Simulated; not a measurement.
Given:

CeBPd3:
```yaml
crystal:
  lattice:
    - [4.31066, 0.00000, 0.00000]
    - [0.00000, 4.31066, 0.00000]
    - [0.00000, 0.00000, 4.31066]
  atoms:
    - { symbol: Ce, position: [0.00000, 0.00000, 0.00000] }
    - { symbol: Pd, position: [0.00000, 0.50000, 0.50000] }
    - { symbol: Pd, position: [0.50000, 0.00000, 0.50000] }
    - { symbol: Pd, position: [0.50000, 0.50000, 0.00000] }
    - { symbol: B, position: [0.50000, 0.50000, 0.50000] }
```
The run is spin-polarised, in the one order tried: ferromagnetic.

This is the PBEsol-relaxed structure.

All from the unnamed program at the PBEsol level (PAW), unless another level is named. Predict the Bader charges.

Ce +1.54, Pd -0.52, B +0.01 e.

Space group Pm-3m (cubic perovskite). The workflow started from an entry of the Crystallography Open Database (COD). Its standing as an ambient phase is unchecked. The cell was relaxed with PBEsol under the symmetry of its start; whether a distortion lowers the energy is not shown. Magnetic state: ferromagnetic, the only order run, not a proven ground state. Caveat: open 4f shells can settle in a state that is not the lowest. No Hubbard U is applied. Scalar-relativistic: spin–orbit coupling is off unless named, which matters more the heavier the elements.

Potentials: the later of the program's two PAW sets.
